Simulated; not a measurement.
LaN:
```
CELL_PARAMETERS angstrom
      0.00000     2.65265     2.65265
      2.65265     0.00000     2.65265
      2.65265     2.65265     0.00000
ATOMIC_POSITIONS crystal
  La 0.00000 0.00000 0.00000
  N  0.50000 0.50000 0.50000
```

r²SCAN in a plane-wave PAW code gives a gap of 0.20 eV without spin–orbit coupling, maximum at X, minimum at X.

**Question.** What happens when spin–orbit coupling is switched on?

**Answer.** The gap decreases by 0.08 eV, to 0.12 eV; maximum at X, minimum at X.

**Question.** Give the electron effective mass with spin–orbit coupling.

**Answer.** 0.13, 0.13, 1.3 mₑ (principal values).

**Question.** Give the hole effective mass with spin–orbit coupling.

**Answer.** 0.34, 0.52, 0.52 mₑ (principal values).

Space group Fm-3m (rock salt). The start of the workflow was typed in or built on a structure type; the Crystallography Open Database files this formula in space group No. 225, but the cells were not matched. Whether it is the stable phase at ambient conditions was not checked. The r²SCAN relaxation kept the symmetry of its start; whether a distortion lowers the energy is not shown.

Potentials: the later of the program's two PAW sets.
